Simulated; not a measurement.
# TlF (rocksalt) under strain

Rocksalt TlF, relaxed with r2SCAN. It is cubic, Fm-3m (No. 225); conventional cell a = 5.566 Å, 21.55 Å³ an atom. Tl has 6 F at 2.78 Å; F has 6 Tl at 2.78 Å.

The axes x, y and z are those of this cell:
```yaml
crystal:
  lattice:
    - [0.00000, 2.78297, 2.78297]
    - [2.78297, 0.00000, 2.78297]
    - [2.78297, 2.78297, 0.00000]
  atoms:
    - { symbol: Tl, position: [0.00000, 0.00000, 0.00000] }
    - { symbol: F, position: [0.50000, 0.50000, 0.50000] }
```

Unstrained: PBE gives a direct gap of 2.037 eV at L. r2SCAN gives a direct gap of 2.377 eV at L. The HSE06 gap is direct at L: 2.982 eV. Meshes: PBE 8×8×8, r2SCAN 8×8×8, HSE06 6×6×6. Strains are changes of length per length. After each strain the atoms were relaxed again with r2SCAN within the symmetry that the strain leaves, so tilts or polar shifts that break it weren't tested; points keep the names that they have in the unstrained zone. Note: simulated data, non-magnetic, for a generated structure that need not be the stable one.

Changes of the least gap in eV (an overlap counts as a negative gap):

| strain | volume change (%) | space group | PBE | r2SCAN | HSE06 | energy rise, r2SCAN (meV/atom) |
| --- | --- | --- | --- | --- | --- | --- |
| epitaxial -2.47 % in the plane normal to [111], free normal strain +3.63 % | -1.4 | R-3m | -0.128 | -0.130 | -0.159 | 2.4 |
| biaxial -1.33 % in x and y, z held | -2.6 | I4/mmm | -0.095 | -0.096 | -0.117 | 2.4 |
| uniaxial +0.32 % along x | +0.3 | I4/mmm | +0.012 | +0.011 | +0.013 | 0.0 |

Epitaxial -2.47 % in the plane normal to [111], free normal strain +3.63 %. HSE06: the gap goes from 2.982 to 2.823 eV (-0.159 eV). Stress change with r2SCAN, compression positive: xx +0.49, yy +0.49, zz +0.49, xy -0.24, xz -0.24, yz -0.24 GPa.

Biaxial -1.33 % in x and y, z held. HSE06: the gap goes from 2.982 to 2.865 eV (-0.117 eV). Stress change with r2SCAN, compression positive: xx +1.37, yy +1.37, zz +0.68 GPa.

Uniaxial +0.32 % along x, other directions held. HSE06: the gap goes from 2.982 to 2.995 eV (+0.013 eV). Stress change with r2SCAN, compression positive: xx -0.21, yy -0.08, zz -0.08 GPa.

Spin-orbit coupling is left out; in compounds of Pb, Bi, Tl or Hg it can lower a gap by up to about 1 eV, split its edges or invert the bands.

The meshes of the hybrids are coarse, so their gaps aren't converged to the digits shown.

Wall times with 2 atoms in the input: PBE single point (4 runs), 0.54 to 1.3 s each; r2SCAN single point (4 runs), 1.2 to 3.2 s each; HSE06 single point (4 runs), 24 to 47 s each. They ran on 4 threads of Arm Neoverse V1 (where recorded). Each time covers all that its run computed. Some hosts were shared with other jobs. The program was a development build.
